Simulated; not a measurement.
La3Tl (Cu3Au type)

```yaml
crystal:
  lattice:
    - [5.08356, 0.00000, 0.00000]
    - [0.00000, 5.08356, 0.00000]
    - [0.00000, 0.00000, 5.08356]
  atoms:
    - { symbol: La, position: [0.00000, 0.50000, 0.50000] }
    - { symbol: La, position: [0.50000, 0.00000, 0.50000] }
    - { symbol: La, position: [0.50000, 0.50000, 0.00000] }
    - { symbol: Tl, position: [0.00000, 0.00000, 0.00000] }
```

The slice is a {110} plane (indices of the conventional cell) through the point (0.000, 0.500, 0.500) (fractional), spanned by u = [100] and v = [011] in vectors of this cell: u (5.08 Å) and v (7.19 Å, at 90° to u). It covers one period; positions are fractions (u, v).

Level of theory: PBE (plane waves to 420 eV, PAW, scalar-relativistic). k mesh 9×9×9. These are valence fields of a PAW run, semicore shells included where kept as valence: close to a nucleus they are smooth pseudo fields. La3Tl is run without spin polarisation. La3Tl was relaxed with its symmetry unable to fall. Spin-orbit coupling is left out, though Tl is heavy.

Question: What is the ELF at the density minimum of the shortest La–Tl line in this plane (3.59 Å)?

Answer: 0.2.

Question: What is the valence density on the shortest La–Tl line in this plane (3.59 Å), at its minimum between the atoms?

Answer: 0.12 e/Å³.

Question: Sketch the electron localisation function (ELF) on this plane as a map.

Answer: 
```
|xxx996212466664212699xx|
|x6998511245555421158996|
|99997311234444321137999|
|99974111233223321114799|
|66531112222112222111356|
|11111122211111122211111|
|00011233210000123321100|
|11123332110000112333211|
|33333432100000012343333|
|33333432100000012343333|
|33333333210000123333333|
|33333333210000123333333|
|22333333321111233333332|
|x0133333333223333333310|
|xxx233334433334433332xx|
|xxx233334444444433332xx|
|xxx233334433334433332xx|
|x0133333333223333333310|
|22333333321111233333332|
|33333333210000123333333|
|33333333210000123333333|
|33333432100000012343333|
|33333432100000012343333|
|11123332110000112333211|
|00011233210000123321100|
|11111122211111122211111|
|66531112222112222111356|
|99974111233223321114799|
|99997311234444321137999|
|x6998511245555421158996|
|xxx996212466664212699xx|
|xxx896212467764212698xx|
```
Scale: ten equal steps from 0.10 (start of '0') to 0.84 (end of '9'), in the order '0123456789'. Values: electron localisation function (ELF). The map has 23 points along u (one character each, u = 0 at the left) and 32 along v (v = 0 in the bottom row). Points within 0.5 Å of a nucleus are blanked (x), as the pseudised field means little there.
